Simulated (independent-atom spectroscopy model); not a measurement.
## X-ray reflectivity of V / SrTiO₃

Calculated: specular X-ray reflectivity by Parratt recursion with Névot-Croce roughness and Henke factors; no beam divergence or background; θ is the grazing angle of incidence, not 2θ. Photon energy 6930.3 eV; layers from the top.

```
 layer  density (g/cm³)  thickness (nm)  roughness of its top (nm)
     V             5.94             9.7                        0.7
SrTiO₃             5.12       substrate                       0.43
```

(θ (°), log₁₀ R): (0.100, -0.03), (0.150, -0.05), (0.200, -0.07), (0.250, -0.09), (0.300, -0.13), (0.350, -0.24), (0.400, -0.63), (0.450, -0.94), (0.500, -1.24), (0.550, -1.55), (0.600, -1.86), (0.650, -2.14), (0.700, -2.34), (0.750, -2.45), (0.800, -2.52), (0.850, -2.59), (0.900, -2.69), (0.950, -2.83), (1.000, -3.01), (1.050, -3.21), (1.100, -3.42), (1.150, -3.59), (1.200, -3.69), (1.250, -3.73), (1.300, -3.74), (1.350, -3.78), (1.400, -3.85), (1.450, -3.96), (1.500, -4.12), (1.550, -4.33), (1.600, -4.56), (1.650, -4.76), (1.700, -4.86), (1.750, -4.86), (1.800, -4.83), (1.850, -4.82), (1.900, -4.87), (1.950, -4.96), (2.000, -5.12), (2.050, -5.33), (2.100, -5.62), (2.150, -5.94), (2.200, -6.13), (2.250, -6.07), (2.300, -5.95), (2.350, -5.87), (2.400, -5.87), (2.450, -5.94), (2.500, -6.08), (2.550, -6.29)

The reflectivity stays below one half from 0.4° on. Away from its ends the grid shows 2 minima deeper than 0.02 in log₁₀ R, and log₁₀ R is -6.3 at 2.55°.
